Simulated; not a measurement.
Electric field gradients in NaClO4

The cell is a COD entry whose atoms were relaxed with PBE, the cell held.

Space group Cmcm (No. 63); a = 7.0800, b = 6.4800, c = 7.0600 Å.

| site | Wyckoff | site symmetry | x | y | z |
| --- | --- | --- | --- | --- | --- |
| Na | 4c | m2m | 0.5000 | 0.1615 | 0.2500 |
| Cl | 4c | m2m | 0.5000 | 0.6632 | 0.2500 |
| O5 | 8f | m.. | 0.5000 | 0.7966 | 0.0832 |
| O9 | 8g | ..m | 0.1673 | 0.0308 | 0.2500 |

One atom of each set is listed; the run and its k-mesh use a cell of 12 atoms with edges of 4.80, 4.80, 7.06 Å.

Computed with an electronic-structure code: DFT, r2SCAN, plane waves and PAW, scalar-relativistic, 500 eV cutoff, Γ-centred 5×5×3 k-points, Fermi–Dirac smearing 0.02 eV.

V_zz is the principal component of the electric field gradient with the largest magnitude, η = (V_xx − V_yy)/V_zz and C_Q = eQV_zz/h.

Na-23: I = 3/2, Q = 104.0 mb; 37Cl: I = 3/2, Q = -63.93 mb; O-17: I = 5/2, Q = -25.58 mb. Quadrupole moments are those of Pyykkö's year-2017 table.

**Question.** What field gradients does the calculation give at each kind of site?

**Answer.** 

```tsv
site	atoms	first shell	V_zz (10²¹ V/m²)	η	C_Q (MHz)
Na	2	8 O at 2.37–2.67 Å	-0.44	0.73	-1.12
Cl	2	4 O at 1.46 Å	0.76	0.51	-1.17
O5	4	1 Cl at 1.46 Å; also 2 Na at 2.37–2.64 Å	20.4	0.01	-12.6
O9	4	1 Cl at 1.46 Å; also 2 Na at 2.50–2.67 Å	20.4	0.04	-12.6
```

At O5 and O9 V_zz points along its bond to Cl (within 1°) in each case.

The largest force is 0.7 eV/Å, so the atoms aren't at the calculated equilibrium and relaxing them would move these values. The database positions were far from equilibrium, so the relaxed structure may not be the compound's real one.

Time and hardware: the run behind this (12 atoms in its input) needed 22 s of wall time on one thread of Arm Neoverse V2. The command was `dft run input.yaml --threads 1 --pin off --max-ram 2560MiB --backend cpu --events-out ev --progress --plain --runs-dir out`. The host was shared, and the program was a development build.
